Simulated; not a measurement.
The relaxed structure here is a generated cell of ZrS3: the first start was made by placing the elements on the sites of a structure type, and the end was not matched to a known phase here, so it may be hypothetical.

The end point of a relaxation of ZrS3. Calculation: PBE (plane waves to 420 eV, PAW, scalar-relativistic).

```xyz
4
Lattice="4.4807 0.0000 0.0000 0.0000 4.4807 0.0000 0.0000 0.0000 3.3311" Properties=species:S:1:pos:R:3 pbc="T T T"
S      2.2404     2.2404     0.0000
S      0.0000     2.2404     1.6656
S      2.2404     0.0000     1.6656
Zr     0.0000     0.0000     0.0000
```

**Question.** Find the space group and the Wyckoff positions (tolerance 0.01 Å).

**Answer.** Space group P4/mmm (No. 123); a = 4.481 Å, b = 4.481 Å, c = 3.331 Å, α = 90.00°, β = 90.00°, γ = 90.00°

```tsv
atom	site	symmetry	x	y	z
S	1c	4/mmm	0.5000	0.5000	0.0000
S	2e	mmm.	0.0000	0.5000	0.5000
Zr	1a	4/mmm	0.0000	0.0000	0.0000
```

This is the AFLOW prototype AB3_tP4_123_a_ce (L6_0, as in Ti3Cu).

**Question.** Give the shortest distances between elements (the closest pairs, up to four, under 3.6 Å).

**Answer.** S–S 2.79 Å; S–Zr 2.79 Å; Zr–Zr 3.33 Å.

```json
{
 "volume_per_atom": "16.72 Å³",
 "band_gap": "no gap (metallic)",
 "Density of states at the Fermi level": "about 0.81 states/eV/atom (0.05 eV Fermi–Dirac broadening, 11×11×14 k-mesh)"
}
```

No spin polarisation in the result. A magnetic state may lie lower.

The run could not lose the symmetry of its start: the end is stationary, and may be a saddle point rather than a minimum.

All atoms sit on sites fixed by symmetry, so only the cell could relax.
